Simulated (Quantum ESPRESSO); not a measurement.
# Band energies of Na₂Se at +2 % isotropic strain

```
Na2Se
1.0
    0.00000     3.45426     3.45426
    3.45426     0.00000     3.45426
    3.45426     3.45426     0.00000
Na Se
2 1
Direct
  0.25000   0.25000   0.25000
  0.75000   0.75000   0.75000
  0.00000   0.00000   0.00000
```

PBEsol (Quantum ESPRESSO, PseudoDojo norm-conserving, 88 Ry, scalar-relativistic); path ΓXWKΓLUWLK,UX; energies in eV from the valence-band maximum.

| k (1/Å) | point | band 13 | band 14 | band 15 | band 16 | band 17 | band 18 | band 19 | band 20 |
|---|---|---|---|---|---|---|---|---|---|
| 0.00 | Γ | -22.48 | -10.54 | 0.00 | 0.00 | 0.00 | 1.84 | 6.84 | 6.84 |
| 0.34 |  | -22.47 | -10.47 | -0.76 | -0.17 | -0.17 | 3.06 | 6.16 | 6.72 |
| 0.68 |  | -22.47 | -10.35 | -1.39 | -0.44 | -0.44 | 3.56 | 5.35 | 6.89 |
| 0.91 | X | -22.47 | -10.31 | -1.51 | -0.51 | -0.51 | 3.36 | 5.17 | 7.82 |
| 1.02 |  | -22.47 | -10.31 | -1.48 | -0.56 | -0.53 | 3.47 | 5.27 | 7.72 |
| 1.36 | W | -22.47 | -10.31 | -1.07 | -1.07 | -0.63 | 4.40 | 6.31 | 6.49 |
| 1.69 | K | -22.47 | -10.32 | -1.27 | -0.98 | -0.39 | 4.04 | 5.69 | 7.20 |
| 1.79 |  | -22.47 | -10.33 | -1.17 | -1.11 | -0.32 | 4.42 | 5.53 | 6.88 |
| 2.11 |  | -22.47 | -10.40 | -1.22 | -0.51 | -0.10 | 4.03 | 5.81 | 6.32 |
| 2.44 |  | -22.47 | -10.51 | -0.45 | -0.08 | -0.01 | 2.44 | 6.60 | 6.93 |
| 2.65 | Γ | -22.48 | -10.54 | 0.00 | 0.00 | 0.00 | 1.84 | 6.84 | 6.84 |
| 2.75 |  | -22.48 | -10.54 | -0.13 | -0.01 | -0.01 | 1.99 | 6.78 | 6.88 |
| 3.04 |  | -22.48 | -10.46 | -1.06 | -0.08 | -0.08 | 3.20 | 6.28 | 6.85 |
| 3.34 |  | -22.49 | -10.38 | -1.63 | -0.15 | -0.15 | 3.89 | 6.03 | 6.44 |
| 3.44 | L | -22.49 | -10.37 | -1.67 | -0.16 | -0.16 | 3.93 | 6.01 | 6.40 |
| 3.66 |  | -22.48 | -10.35 | -1.56 | -0.46 | -0.22 | 4.43 | 5.27 | 6.73 |
| 4.00 | U | -22.47 | -10.32 | -1.27 | -0.98 | -0.39 | 4.04 | 5.69 | 7.20 |
| 4.32 | W | -22.47 | -10.31 | -1.07 | -1.07 | -0.63 | 4.40 | 6.31 | 6.49 |
| 4.59 |  | -22.47 | -10.33 | -1.39 | -0.77 | -0.35 | 4.77 | 5.10 | 6.69 |
| 4.87 |  | -22.49 | -10.37 | -1.66 | -0.21 | -0.17 | 4.03 | 5.77 | 6.46 |
| 4.96 | L | -22.49 | -10.37 | -1.67 | -0.16 | -0.16 | 3.93 | 6.01 | 6.40 |
| 5.12 |  | -22.48 | -10.36 | -1.62 | -0.32 | -0.19 | 4.21 | 5.50 | 6.57 |
| 5.36 |  | -22.47 | -10.33 | -1.35 | -0.87 | -0.32 | 4.42 | 5.45 | 6.82 |
| 5.52 | K | -22.47 | -10.32 | -1.27 | -0.98 | -0.39 | 4.04 | 5.69 | 7.20 |
| 5.52 | U | -22.47 | -10.32 | -1.27 | -0.98 | -0.39 | 4.04 | 5.69 | 7.20 |
| 5.84 | X | -22.47 | -10.31 | -1.51 | -0.51 | -0.51 | 3.36 | 5.17 | 7.82 |

The PBEsol gap is direct, 1.84 eV at Γ.

Spin-orbit splittings are left out.

Geometry strained from the cell relaxed with PBEsol, atoms relaxed again.
